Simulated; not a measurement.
YbSi2 in space group P6/mmm (No. 191; Yb on 1a, Si on 2d) at seven volumes, PBEsol in a plane-wave PAW code, shape and atoms relaxed at each. One row is withheld.

| V (Å³/atom) | P (GPa) |
|---|---|
| 16.041 | ? |
| 16.570 | 5.59 |
| 17.099 | 2.56 |
| 17.627 | 0.00 |
| 18.156 | -2.11 |
| 18.685 | -3.92 |
| 19.214 | -5.44 |

Question: Fit the shown pressures and predict the withheld one.

Answer: P = (3/2)B₀(x^(7/2) − x^(5/2))[1 + (3/4)(B′ − 4)(x − 1)] with x = (V₀/V)^(2/3). Least squares on the six rows gives V₀ = 17.631 Å³/atom, B₀ = 77.6 GPa, B′ = 4.79. At V = 16.041, x = 1.0650 and P = 9.20 GPa. The run itself gave 9.22 GPa.

The workflow started from a Materials Project entry (that database holds measured and hypothetical structures alike); the Crystallography Open Database files this formula in space group No. 191, but the cells were not matched. Its standing as an ambient phase is unchecked. The cell was relaxed with PBEsol under the symmetry of its start; of distortions, only those at the zone centre were tested. The run is not spin-polarised. The 4f shell is in the valence. No Hubbard U is applied. Spin–orbit coupling is left out wherever it is not named.

Potentials: the later of the program's two PAW sets.
